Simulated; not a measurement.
Input:

Input:
```yaml
crystal:
  lattice:
    - [2.9027959858, 1.6759300438, 4.7090333753]
    - [-2.9027959858, 1.6759300438, 4.7090333753]
    - [0.0, -3.3518600876, 4.7090333753]
  atoms:
    - { symbol: Sr, position: [0.2669809796, 0.2669809796, 0.2669809796] }
    - { symbol: Sr, position: [0.7669809796, 0.7669809796, 0.7669809796] }
    - { symbol: Zr, position: [0.0116282426, 0.0116282426, 0.0116282426] }
    - { symbol: Zr, position: [0.5116282426, 0.5116282426, 0.5116282426] }
    - { symbol: O, position: [0.7530142335, 0.1892729361, 0.3293936082] }
    - { symbol: O, position: [0.3293936082, 0.7530142335, 0.1892729361] }
    - { symbol: O, position: [0.1892729361, 0.3293936082, 0.7530142335] }
    - { symbol: O, position: [0.8293936082, 0.6892729362, 0.2530142335] }
    - { symbol: O, position: [0.2530142335, 0.8293936082, 0.6892729362] }
    - { symbol: O, position: [0.6892729361, 0.2530142335, 0.8293936082] }
kpoints:
  mp_grid: { grid: [6, 6, 6] }
hamiltonian:
  xc: pbesol
  pseudopotentials: { paw: { folder: ./paw }, kind: paw }
scf:
  occupations: { method: fixed }
phonons:
  method: dfpt
  response_accuracy: low
  eigenvectors: true
  rigid_motions: translations
  dielectric: true
```

Output (shortened):

```
Pseudopotential: Sr, paw, valence charge 10
Pseudopotential: Zr, paw, valence charge 12
Pseudopotential: O, paw, valence charge 6
Functional definition: PBEsol
Crystal: 10 atoms, lattice volume = 137.453 Å³
Basis set: ecut = 420 eV, 2721 PW (Γ), exchange–correlation on 80×80×80 points (8 copies of the dense FFT grid, shifted against one another)
Bands: 50, of which v1, the nominal top of the filled ones, is band 40 counted from 1 (39 counted from 0)
Symmetry: 6 space group operations
k-points: 112 of 216 (irreducible under 1 space group operation, time reversal used)
SCF iter   1: F=—  HF=-18625.785148 eV  |F-HF|=—  |Δ(HF+E_count)|=         —  Δρ=5.71e-2  dr2=3.31e0  ethr=3.10e-3  ⟨swp⟩=5.8  Hψ=23378  notcnv=0  defer=812
preconditioner: auto → Resta (q_TF=auto, 2.493 Å⁻¹)
SCF iter   2: F=—  HF=-18625.295016 eV  |F-HF|=—  |Δ(HF+E_count)|=   4.90e-1  Δρ=2.60e-2  dr2=9.90e-1  ethr=3.10e-3  ⟨swp⟩=3.0  Hψ=9884  notcnv=0  defer=827
SCF iter   3: F=—  HF=-18625.220570 eV  |F-HF|=—  |Δ(HF+E_count)|=   7.44e-2  Δρ=1.51e-2  dr2=2.16e-1  ethr=1.24e-3  ⟨swp⟩=3.0  Hψ=8955  notcnv=0  defer=872
SCF iter   4: F=—  HF=-18625.207552 eV  |F-HF|=—  |Δ(HF+E_count)|=   1.30e-2  Δρ=3.36e-3  dr2=1.04e-2  ethr=2.71e-4  ⟨swp⟩=2.8  Hψ=8240  notcnv=0  defer=889
SCF iter   5: F=—  HF=-18625.212474 eV  |F-HF|=—  |Δ(HF+E_count)|=   4.92e-3  Δρ=3.76e-4  dr2=1.39e-4  ethr=1.30e-5  ⟨swp⟩=2.2  Hψ=9647  notcnv=0  defer=893
SCF iter   6: F=—  HF=-18625.212623 eV  |F-HF|=—  |Δ(HF+E_count)|=   1.49e-4  Δρ=9.89e-5  dr2=1.34e-5  ethr=1.73e-7  ⟨swp⟩=2.0  Hψ=9616  notcnv=0  defer=887
SCF iter   7: F=—  HF=-18625.212624 eV  |F-HF|=—  |Δ(HF+E_count)|=   6.08e-7  Δρ=1.42e-5  dr2=2.88e-7  ethr=1.67e-8  ⟨swp⟩=2.4  Hψ=7964  notcnv=0  defer=871
SCF iter   8: F=—  HF=-18625.212627 eV  |F-HF|=—  |Δ(HF+E_count)|=   2.46e-6  Δρ=3.68e-6  dr2=1.09e-8  ethr=3.61e-10  ⟨swp⟩=2.0  Hψ=10079  notcnv=0  defer=863
SCF iter  10: F=-18625.212627 eV  HF=-18625.212627 eV  |F-HF|=3.64e-12  |Δ(HF+E_count)|=  1.09e-10  Δρ=1.01e-7  dr2=1.06e-11  ethr=1.00e-12  ⟨swp⟩=21.4  Hψ=48232  notcnv=0
SCF 1 converged in 10 iterations: F = -18625.212627 eV  dr2 = 1.06e-11
NSCF: frozen V_eff on 6 k-points
DFPT response loops at Γ: preconditioner auto → none (the input reference at scf.mixing.eps_inf says where Resta's filter doesn't serve); β = 0.50 …
SCF converged after 10 iterations
Free energy (F): -18625.212627 eV
Harris-Foulkes:  -18625.212627 eV  (|F-HF|=3.64e-12)
Internal energy: -18625.212627 eV  (E = F + TS)
E sigma→0 (E₀):  -18625.212627 eV
Fermi energy:    8.942844 eV
--- Per-component energies (eV) ---
  E_band       = -318.161944
  E_kinetic    = 2115.082226
  E_local      = -4384.934299  (includes V_loc(G=0)·N_el)
  E_nonlocal   = 930.969177
  E_hartree    = 1391.952686
  E_xc         = -1086.130819
  E_vxc        = -1229.172260  (∫ρ·V_xc dr)
  E_paw        = -12039.330377  (= ΣΔE_a)
  E_vpaw       = -534.016769  (= ΣTr[D̂ρ^β])
  E_aug_tail   = 0.004559  (compensation charges beyond the density's cutoff)
  E_ewald      = -5553.637644
  E_core_change = 0.811865  (= ΣΔE_core)
  E_smearing   =  0.000000  (= −TS)
  E_closure    = 0.000000  (closes the sum)
  Σ components = -18625.212627   (vs F -18625.212627, Δ=0.00e0)
  [band-id]    e_kinetic+e_local+e_nonlocal+2·e_hartree+e_vxc+e_vpaw+e_augmentation_tail = -318.161995   (vs E_band -318.161944, Δ=-5.10e-5)
--- Band table (eV; the first three rows and the last of 112) ---
  k-point 0: bands = ["-37.6851", "-37.6731", "-23.2310", "-23.1951", "-16.1624", "-16.1624", "-16.1610", "-15.9085", "-15.8977", "-15.8977", "-7.3390", "-7.2252", "-7.2252", "-6.2426", "-6.2426", "-6.0239", "-5.3700", "-5.2896", "-5.1726", "-5.1726", …
  k-point 1: bands = ["-37.6843", "-37.6739", "-23.2288", "-23.1974", "-16.1497", "-16.1457", "-16.1427", "-15.9273", "-15.9168", "-15.9147", "-7.3522", "-7.1621", "-7.1460", "-6.4059", "-6.2415", "-6.1219", "-5.3763", "-5.3092", "-5.1092", "-5.0780", …
  k-point 2: bands = ["-37.6821", "-37.6761", "-23.2225", "-23.2041", "-16.1075", "-16.0995", "-16.0961", "-15.9775", "-15.9676", "-15.9633", "-7.3022", "-6.9952", "-6.9613", "-6.7376", "-6.3481", "-6.3310", "-5.3552", "-5.3140", "-4.9905", "-4.9743", …
  k-point 111: bands = ["-37.6791", "-37.6791", "-23.2134", "-23.2134", "-16.0392", "-16.0392", "-16.0351", "-16.0351", "-16.0351", "-16.0351", "-6.9206", "-6.9206", "-6.7854", "-6.7854", "-6.7854", "-6.7854", "-5.0145", "-5.0145", "-4.9611", "-4.9611", …
--- Phonons (Γ-DFPT): 7 representative perturbations + reference, on 112 of 216 k-points (Σ response iterations 25) ---
  ASR residual: 2.487e-4 → 0.000e0 eV/Å²; symmetrization residual: 1.807e-5 eV/Å²
  ASR residual per site (eV/Å²): 2.49e-4 2.49e-4 5.17e-5 5.17e-5 1.41e-4 1.66e-4 1.41e-4 1.41e-4 1.66e-4 1.41e-4
  Γ frequencies (cm⁻¹): 0.00 0.00 0.00 19.36 19.36 53.11 87.30 125.53 125.53 165.30 165.30 191.59 191.59 207.70 231.32 231.32 262.58 276.10 319.79 319.79 322.43 354.73 397.27 397.27 487.99 513.12 513.12 551.24 551.24 788.68
  ε∞ (high-frequency dielectric tensor):
        4.695263     0.000000     0.000000
        0.000000     4.695263     0.000000
        0.000000     0.000000     4.549954
  ε⁰ (static dielectric tensor: ions relaxed, cell fixed):
       42.254579     0.000000     0.000000
        0.000000    42.254579     0.000000
        0.000000     0.000000   148.789497
  ε⁰ − ε∞ (ionic part):
       37.559316     0.000000     0.000000
        0.000000    37.559316     0.000000
        0.000000     0.000000   144.239542
  softest optical mode at Γ: 19.36 cm⁻¹; the repairs (sum rule, projections) moved no ω² at Γ by more than (3.77 cm⁻¹)²
  Born effective charges Z* (e; rows j = field, columns β = displacement):
    site 0:
         2.56435   -0.03167    0.00000
         0.03167    2.56435    0.00000
         0.00000    0.00000    2.37032
    site 1:
         2.56435    0.03167    0.00000
        -0.03167    2.56435    0.00000
         0.00000    0.00000    2.37032
    site 2:
         6.00341    0.45641    0.00000
        -0.45641    6.00341    0.00000
         0.00000    0.00000    5.74015
    site 3:
         6.00341   -0.45641    0.00000
         0.45641    6.00341    0.00000
         0.00000    0.00000    5.74015
    site 4:
        -3.26482   -0.76262    1.11858
        -0.75303   -2.44702    0.68991
         1.16769    0.73554   -2.70349
    site 5:
        -3.30776    0.72824   -1.15677
         0.73782   -2.40407    0.62377
        -1.22084    0.64348   -2.70349
    site 6:
        -1.99517    0.02000    0.03819
         0.02959   -3.71666   -1.31368
         0.05315   -1.37902   -2.70349
    site 7:
        -1.99517   -0.02000   -0.03819
        -0.02959   -3.71666   -1.31368
        -0.05315   -1.37902   -2.70349
    site 8:
        -3.30776   -0.72824    1.15677
        -0.73782   -2.40407    0.62377
         1.22084    0.64348   -2.70349
    site 9:
        -3.26482    0.76262   -1.11858
         0.75303   -2.44702    0.68991
        -1.16769    0.73554   -2.70349
  Z* charge neutrality: 3.922e-5 e pre-enforcement
  k-mesh period / interband length: 34.7 Å / 1.56 Å = 22.24 at k = (0.0000, 0.0000, 0.0000), direct gap 3.825 eV — 14 or more, which is no proof of convergence
  optical modes at Γ without the LO–TO term, one row a degenerate level:
      ω (cm⁻¹)  modes    IR ((D/Å)²/amu)
         19.36      2             0.4030
         53.11      1            23.5425
         87.30      1             0.0000
        125.53      2            19.6636
        165.30      2             0.1019
        191.59      2            24.7936
        207.70      1            33.2726
        231.32      2            68.9140
        262.58      1             0.0883
        276.10      1             0.0000
        319.79      2            29.5319
        322.43      1             0.0000
        354.73      1             0.0000
        397.27      2             0.0023
        487.99      1            42.4364
        513.12      2            69.0831
        551.24      2             0.0168
        788.68      1             0.0000
  optical modes at Γ + LO–TO along q̂ = [1.0000, 0.0000, 0.0000]:
      ω (cm⁻¹)  modes    IR ((D/Å)²/amu)
         19.36      1             0.2015
         21.58      1             0.0037
         53.11      1            23.5425
         87.30      1             0.0000
        125.53      1             9.8318
        141.02      1             0.1396
        165.30      1             0.0510
        165.37      1             0.0008
        191.59      1            12.3968
        202.04      1             0.0947
        207.70      1            33.2726
        231.32      1            34.4570
        262.58      1             0.0883
        276.10      1             0.0000
        294.13      1             0.9227
        319.79      1            14.7659
        322.43      1             0.0000
        354.73      1             0.0000
        397.26      1             0.0055
        397.27      1             0.0012
        412.23      1             8.4314
        487.99      1            42.4364
        513.12      1            34.5416
        551.23      1             0.0011
        551.24      1             0.0084
        710.94      1            96.6556
        788.68      1             0.0000
  optical modes at Γ + LO–TO along q̂ = [0.0000, 1.0000, 0.0000]:
      ω (cm⁻¹)  modes    IR ((D/Å)²/amu)
         19.36      1             0.2015
         21.58      1             0.0037
         53.11      1            23.5425
         87.30      1             0.0000
        125.53      1             9.8318
        141.02      1             0.1396
        165.30      1             0.0510
        165.37      1             0.0008
        191.59      1            12.3968
        202.04      1             0.0947
        207.70      1            33.2726
        231.32      1            34.4570
        262.58      1             0.0883
        276.10      1             0.0000
        294.13      1             0.9227
        319.79      1            14.7659
        322.43      1             0.0000
        354.73      1             0.0000
        397.26      1             0.0055
        397.27      1             0.0012
        412.23      1             8.4314
        487.99      1            42.4364
        513.12      1            34.5416
        551.23      1             0.0011
        551.24      1             0.0084
        710.94      1            96.6556
        788.68      1             0.0000
  optical modes at Γ + LO–TO along q̂ = [0.0000, 0.0000, 1.0000]:
      ω (cm⁻¹)  modes    IR ((D/Å)²/amu)
         19.36      2             0.4030
         87.30      1             0.0000
        125.53      2            19.6636
        128.13      1             0.4917
        165.30      2             0.1019
        191.59      2            24.7936
        231.32      2            68.9140
        262.43      1             0.0062
        276.10      1             0.0000
        319.79      2            29.5319
        322.43      1             0.0000
        344.08      1             8.0860
        354.73      1             0.0000
        397.27      2             0.0023
        513.12      2            69.0831
        551.24      2             0.0168
        698.68      1            90.7559
        788.68      1             0.0000
```

Cost: roughly 11 core-minutes on shared cores.

Space group R3c. The start of the workflow was typed in or built on a structure type; neither database checked (COD, Materials Project) lists it. COD files the formula under space group No. 62, 63, 221, so this cell is another polymorph or a model. Whether it is the stable phase at ambient conditions was not checked. The PBEsol relaxation kept the symmetry of its start; phonons on a q-mesh show no instability. The run is not spin-polarised. Scalar-relativistic: spin–orbit coupling is off unless named, which matters more the heavier the elements.

Potentials: the earlier of the program's two PAW sets. The files were generated under PBE; for other functionals the program regenerates the frozen cores, and for LDA and PBEsol the local potential too.

The program is a plane-wave DFT code.
